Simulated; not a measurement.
A run. Input:

Input:
```yaml
crystal:
  lattice:
    - [1.5674130092, 0.9049463228, 5.1033123171]
    - [-1.5674130092, 0.9049463228, 5.1033123171]
    - [0.0, -1.8098926456, 5.1033123171]
  atoms:
    - { symbol: Al, position: [0.9947450326, 0.9947450326, 0.9947450326] }
    - { symbol: N, position: [0.1271473661, 0.1271473661, 0.1271473661] }
    - { symbol: Si, position: [0.506977718, 0.506977718, 0.506977718] }
    - { symbol: C, position: [0.6211628833, 0.6211628833, 0.6211628833] }
kpoints:
  mp_grid: { grid: [10, 10, 10] }
basis: { xc_grid: 2 }
hamiltonian:
  xc: pbe
  pseudopotentials: { paw: { folder: ./paw }, kind: paw }
scf:
  occupations: { method: gaussian, width: 0.01 }
relax:
  f_tol: 0.01
  max_steps: 60
  cell: { stress_tol: 0.03 }
output: { eigenvalues: true }
```

Output (shortened):

```
basis.fft_grid_basis auto: the FFT boxes are laid along the combinations [[1, 0, -1], [0, 1, -1], [0, 0, 1]] of the cell's own vectors, 3.135, 3.135 and 5.415 …
Pseudopotential: Al, paw, valence charge 3
Pseudopotential: N, paw, valence charge 5
Pseudopotential: Si, paw, valence charge 4
Pseudopotential: C, paw, valence charge 4
Functional definition: PBE
Crystal: 4 atoms, lattice volume = 43.432 Å³
Basis set: ecut = 420 eV, 833 PW (Γ), FFT grids on a1−a3, a2−a3, a3, exchange–correlation on 48×48×80 points (8 copies of the dense FFT grid, shifted against one another)
Bands: 12, of which v1, the nominal top of the filled ones, is band 8 counted from 1 (7 counted from 0)
Symmetry: 6 space group operations
Space group: R3m (ITA 160), of the structure as read, at distance tolerance 3.5e-5 Å
k-points: 116 of 1000 (time reversal used)
SCF iter   1: F=—  HF=-1814.767209 eV  |F-HF|=—  |Δ(HF+E_count)|=         —  Δρ=1.48e-1  dr2=1.61e1  ethr=3.10e-3  ⟨swp⟩=6.4  Hψ=9890  notcnv=0
preconditioner: auto → none
SCF iter   2: F=—  HF=-1809.820620 eV  |F-HF|=—  |Δ(HF+E_count)|=    4.95e0  Δρ=3.66e-2  dr2=8.57e-1  ethr=3.10e-3  ⟨swp⟩=4.5  Hψ=4571  notcnv=0
SCF iter   3: F=—  HF=-1809.569950 eV  |F-HF|=—  |Δ(HF+E_count)|=   2.51e-1  Δρ=1.23e-2  dr2=3.37e-2  ethr=3.10e-3  ⟨swp⟩=3.4  Hψ=3270  notcnv=0
SCF iter   4: F=—  HF=-1809.568009 eV  |F-HF|=—  |Δ(HF+E_count)|=   1.94e-3  Δρ=2.27e-3  dr2=1.25e-3  ethr=2.11e-4  ⟨swp⟩=2.7  Hψ=3099  notcnv=0
SCF iter   5: F=—  HF=-1809.568244 eV  |F-HF|=—  |Δ(HF+E_count)|=   2.35e-4  Δρ=2.66e-4  dr2=5.44e-5  ethr=7.78e-6  ⟨swp⟩=3.3  Hψ=2788  notcnv=0
SCF iter   6: F=—  HF=-1809.568260 eV  |F-HF|=—  |Δ(HF+E_count)|=   1.64e-5  Δρ=7.80e-5  dr2=7.01e-6  ethr=3.40e-7  ⟨swp⟩=2.3  Hψ=2003  notcnv=0
SCF iter   7: F=—  HF=-1809.568258 eV  |F-HF|=—  |Δ(HF+E_count)|=   1.81e-6  Δρ=2.05e-5  dr2=2.77e-7  ethr=4.38e-8  ⟨swp⟩=2.1  Hψ=2012  notcnv=0
SCF iter   8: F=-1809.568258 eV  HF=-1809.568258 eV  |F-HF|=6.94e-9  |Δ(HF+E_count)|=   1.52e-9  Δρ=5.83e-6  dr2=7.52e-9  ethr=6.25e-10  ⟨swp⟩=6.3  Hψ=8060  notcnv=0
SCF 1 converged in 8 iterations: F = -1809.568258 eV  dr2 = 7.52e-9
relax step   1: F+E_penalty+E_count = -1809.56825812 eV  Δ(F+E_penalty+E_count) = +0.000e0 eV  max|allowed force component| = 1.880e-3 eV/Å  Δτ_max = 0.0000 Å  P = +0.018 GPa  Ω = 43.432 Å³  (8 SCF iters, dr2 threshold 1.00e-7 eV, accepted)
Crystal: 4 atoms, lattice volume = 43.432 Å³
iter 1 solved again at ethr=3.33e-7 eV; its pass at ethr=3.10e-3 eV (dr2=5.32e-5 eV) is discarded
SCF iter   1: F=—  HF=-1809.568234 eV  |F-HF|=—  |Δ(HF+E_count)|=         —  Δρ=7.33e-6  dr2=1.49e-8  ethr=3.33e-7  ⟨swp⟩=3.1  Hψ=14617  notcnv=0
preconditioner: auto → none
SCF iter   2: F=—  HF=-1809.568258 eV  |F-HF|=—  |Δ(HF+E_count)|=   2.42e-5  Δρ=3.84e-6  dr2=6.02e-9  ethr=9.29e-11  ⟨swp⟩=3.3  Hψ=2914  notcnv=0
SCF iter   3: F=—  HF=-1809.568258 eV  |F-HF|=—  |Δ(HF+E_count)|=  8.63e-10  Δρ=2.10e-6  dr2=8.54e-10  ethr=3.76e-11  ⟨swp⟩=2.3  Hψ=2098  notcnv=0
SCF iter   4: F=—  HF=-1809.568258 eV  |F-HF|=—  |Δ(HF+E_count)|=   1.04e-9  Δρ=7.24e-7  dr2=1.11e-10  ethr=5.34e-12  ⟨swp⟩=2.6  Hψ=2376  notcnv=0
iter 5 did not close the SCF: its close was put off for the readings that it lacked (scf_convergence_deferred on its scf_iter line)
SCF iter   5: F=-1809.568258 eV  HF=-1809.568258 eV  |F-HF|=4.55e-12  |Δ(HF+E_count)|=  1.77e-10  Δρ=1.18e-7  dr2=7.74e-12  ethr=1.00e-12  ⟨swp⟩=2.1  Hψ=2233  notcnv=0
SCF iter   6: F=-1809.568258 eV  HF=-1809.568258 eV  |F-HF|=0.00e0  |Δ(HF+E_count)|=  4.55e-13  Δρ=5.86e-8  dr2=1.38e-12  ethr=1.00e-12  ⟨swp⟩=4.0  Hψ=5749  notcnv=0
SCF 2 converged in 6 iterations: F = -1809.568258 eV  dr2 = 1.38e-12
relax step   2: F+E_penalty+E_count = -1809.56825813 eV  Δ(F+E_penalty+E_count) = -1.642e-9 eV  max|allowed force component| = 1.910e-3 eV/Å  Δτ_max = 0.0000 Å  P = +0.018 GPa  Ω = 43.432 Å³  stress off target by 2.11e-2 GPa  SCF on the basis re-selected at …
basis re-selected at this cell: Δ(F+E_penalty+E_count) = -1.642e-9 eV, ΔP =  0.000 GPa vs the last step
the relaxation is at rest under the 6 symmetry operations that the run kept from its start: a minimum is not shown …
SCF converged after 6 iterations
Free energy (F): -1809.568258 eV
Harris-Foulkes:  -1809.568258 eV  (|F-HF|=0.00e0)
Internal energy: -1809.568258 eV  (E = F + TS)
E sigma→0 (E₀):  -1809.568258 eV
Fermi energy:    9.386121 eV
--- Per-component energies (eV) ---
  E_band       = 35.753812
  E_kinetic    = 286.546478
  E_local      = -322.140624  (includes V_loc(G=0)·N_el)
  E_nonlocal   = 89.537416
  E_hartree    = 114.368465
  E_xc         = -203.365590
  E_vxc        = -213.893364  (∫ρ·V_xc dr)
  E_paw        = -1209.068777  (= ΣΔE_a)
  E_vpaw       = -33.033950  (= ΣTr[D̂ρ^β])
  E_aug_tail   = 0.000913  (compensation charges beyond the density's cutoff)
  E_ewald      = -565.446539
  E_smearing   =  0.000000  (= −TS)
  E_closure    = 0.000000  (closes the sum)
  Σ components = -1809.568258   (vs F -1809.568258, Δ=0.00e0)
  [band-id]    e_kinetic+e_local+e_nonlocal+2·e_hartree+e_vxc+e_vpaw+e_augmentation_tail = 35.753800   (vs E_band 35.753812, Δ=-1.20e-5)
--- Forces (eV/Å), atoms counted from 1 ---
  atom   1  Al     0.00000000     0.00000000     0.00136843
  atom   2  N      0.00000000     0.00000000    -0.00190891
  atom   3  Si     0.00000000     0.00000000     0.00025901
  atom   4  C      0.00000000     0.00000000     0.00028666
  max |Σ_I F_I| component: 5.19e-6 eV/Å
--- Stress (GPa, compression-positive) ---
        0.016829       0.000000       0.000000
        0.000000       0.016829       0.000000
        0.000000       0.000000       0.021110
  P = ⅓ Tr σ = 0.0183 GPa (0.183 kbar)
--- Band table (eV; the first three rows and the last of 116) ---
  k-point 0: bands = ["-8.7964", "-3.0921", "0.6859", "5.1110", "5.1110", "7.3464", "9.3492", "9.3492", "9.7301", "14.8602", "14.8602", "15.0901"]
  k-point 1: bands = ["-8.6681", "-2.9939", "0.8558", "4.3847", "4.9706", "7.2343", "8.6605", "9.1951", "10.4331", "14.0833", "15.1819", "15.7479"]
  k-point 2: bands = ["-8.3016", "-2.7253", "1.3204", "3.0099", "4.6350", "6.6931", "7.4240", "8.8262", "11.4420", "13.3201", "15.9778", "16.3413"]
  k-point 115: bands = ["-8.6831", "-3.9005", "3.6058", "4.0915", "5.1210", "5.1210", "9.2327", "9.2327", "10.7087", "15.3522", "15.3522", "15.4296"]
--- Relaxed structure (1 steps of the walk, 1 accepted, 1 SCFs on fresh bases) ---
  F+E_penalty+E_count = -1809.56825813 eV   max|allowed force component| = 1.910e-3 eV/Å   (the final SCF, on the basis selected at the relaxed cell)
  cell:  # Å, volume = 43.4320 Å³
    - [1.5674130092061132, 0.9049463227964706, 5.1033123171]
    - [-1.5674130092061132, 0.9049463227964706, 5.1033123171]
    - [0.0, -1.8098926455929412, 5.1033123171]
  atoms:
    - { symbol: Al, position: [0.9947450325999999, 0.9947450325999999, 0.9947450325999999] }
    - { symbol: N, position: [0.12714736609999996, 0.12714736609999996, 0.12714736609999996] }
    - { symbol: Si, position: [0.506977718, 0.506977718, 0.506977718] }
    - { symbol: C, position: [0.6211628832999999, 0.6211628832999999, 0.6211628832999999] }
```

Cost: about 23 core-seconds (a rough figure) on shared cores.

The start of the workflow was typed in or built on a structure type; neither database checked (COD, Materials Project) lists it. Whether it is the stable phase at ambient conditions was not checked. The cell was relaxed with PBE under the symmetry of its start; whether a distortion lowers the energy is not shown.

Potentials: the earlier of the program's two PAW sets.

The program is a plane-wave DFT code.
